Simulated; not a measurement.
Method: r2SCAN, no spin polarisation; PAW, plane waves to 500 eV, 7×7×7 Γ-centred mesh, gaussian occupations (width 0.1823 eV), atoms fixed.

Computed maps in the lattice plane spanned by b (left to right, 4.76 Å, 14 points from zero) and c (bottom to top, 4.76 Å, 14 points from zero), 90° apart, at height 0.000 along a. The fields are smooth PAW ones with compensation charges, not the true ones near nuclei.

Valence density. Digits on a logarithmic scale: 0 up to 0.03 e/Å³, each further digit a factor of 1.6, 9 from 1.3 e/Å³ up:
```
99974333334799
99864333334689
77644444444467
44444566654444
33345799975433
23346999996433
23346999996433
23346999996433
33345799975433
44444566654444
77644444444467
99864333334689
99974333334799
99974322234799
```

ELF. Ten even steps from '0' (0.00) to '9' (0.84):
```
26981123211896
99951244421599
98511444441158
21113323233111
01243322233421
22442200022442
33443200023443
22442200022442
01243322233421
21113323233111
98511444441158
99951244421599
26981123211896
02992023202992
```

Q: The cell is LaIn₃. Which atoms lie within 0.2 Å of this plane, and where (fractions of b and c)?

A: In at (0.50, 0.50), La at (0.00, 0.00). The whole cell:
```xyz
4
Lattice="4.7603 0.0000 0.0000 0.0000 4.7603 0.0000 0.0000 0.0000 4.7603" Properties=species:S:1:pos:R:3 pbc="T T T"
In    0.0000    2.3802    2.3802
In    2.3802    0.0000    2.3802
In    2.3802    2.3802    0.0000
La    0.0000    0.0000    0.0000
```

Origin: a known structure type with other elements, at an estimated volume, so it need not be a known compound. Caveats: wide smearing; f levels without a U or exact exchange are poorly placed.

Timing: the run behind this (4 atoms in its input) took 17 s on one thread (processor not recorded). The program was a development build.
